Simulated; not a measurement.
Formation energy of Pa3Zn in the antiAuCu3 structure

The computed numbers are results of PBEsol, scalar-relativistic (collinear spin) in a plane-wave PAW code at 420 eV, 8×8×8 k-mesh, Gaussian smearing of 0.05 eV. The datasets are the program's generated set soft_2.

The structure was built from a prototype; whether the compound forms in it isn't claimed.

Symmetry: Pm-3m, No. 221, cubic system. The conventional cell has a = 4.430 Å, b = 4.430 Å, c = 4.430 Å, α = 90.00°, β = 90.00°, γ = 90.00°. Pa (site symmetry 4/mmm) is surrounded by 8 Pa at 3.13 Å and 4 Zn at 3.13 Å. Around Zn (site symmetry m-3m) lie 12 Pa at 3.13 Å. (Shells end 15 % past the nearest neighbour.)

The elements were computed in their standard states with the same datasets, cutoff and functional (metals past bismuth relaxed, though not below 94.5 % of their measured volumes, the rest of the way estimated from pressure and bulk modulus). Absolute energies hang on the potentials; compare differences alone.

Energy of the relaxed cell (4 atoms, smearing extrapolated to zero): -43681.328 eV. Elements, in eV/atom: Pa -13466.883, Zn -3280.906.

Question: What is the formation energy?

Answer: [-43681.328 − (3 × -13466.883 + 1 × -3280.906)] / 4 = 0.06 eV/atom, or 6 kJ per mole of atoms.

The value is for 0 K, without zero-point energy. A positive value means that this structure is unstable even against the elements at this level.

With 51 valence electrons in the calculation's cell and no magnetic order, the bands, two electrons each, can't all be full or empty: band theory demands a metal. (Only strong correlation, outside this picture, could make a Mott insulator of it.)

Spin–orbit coupling, which matters for such heavy elements, is left out. The starting moments died out; a magnetic state reached from other starts isn't excluded.

Run times: 5 of the runs behind this (inputs of 4 atoms) needed 25 to 50 s of wall time each (median 34 s), on 4 threads (processor not recorded). Launch command: `dft run input.yaml --threads 4 --pin off --max-ram 4096MiB --backend cpu --events-out ev --progress --plain --runs-dir out`. The program was a development build.
